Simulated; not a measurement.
Ca3BiN (anti-perovskite)

```
CELL_PARAMETERS angstrom
      4.88522     0.00000     0.00000
      0.00000     4.88522     0.00000
      0.00000     0.00000     4.88522
ATOMIC_POSITIONS crystal
  Ca 0.50000 0.00000 0.50000
  Ca 0.00000 0.50000 0.50000
  Ca 0.50000 0.50000 0.00000
  Bi 0.00000 0.00000 0.00000
  N  0.50000 0.50000 0.50000
```

Scan: atom 5 (N, nearest neighbour Ca at 2.443 Å; its periodic images, 4.9 Å or more away, move with it) is displaced along Cartesian [111], direction (0.577, 0.577, 0.577) in Cartesian axes, by s. The other atoms stay.

Calculation: r2SCAN (plane waves to 500 eV, PAW, scalar-relativistic). k mesh 6×6×6 (Γ-centred), Fermi-Dirac smearing 0.05 eV. Energies are smeared free energies. Ca3BiN was relaxed with its symmetry unable to fall. Spin-orbit coupling is left out, though Bi is heavy. ΔE is measured from the undisplaced structure.

Q: Predict the ΔE (meV/cell) at s (Å) = -0.240, -0.192, -0.144, -0.096, -0.048, 0.048, 0.096, 0.240.

A: 
```
s (Å)   ΔE (meV/cell)
------  -------------
-0.240          130.5
-0.192           83.3
-0.144           46.8
-0.096           20.8
-0.048            5.2
0.048             5.2
0.096            20.8
0.240           130.5
```

(A displaced cell: forces are minus the slopes of the energy, force constants its curvatures, and phonons follow from these.)
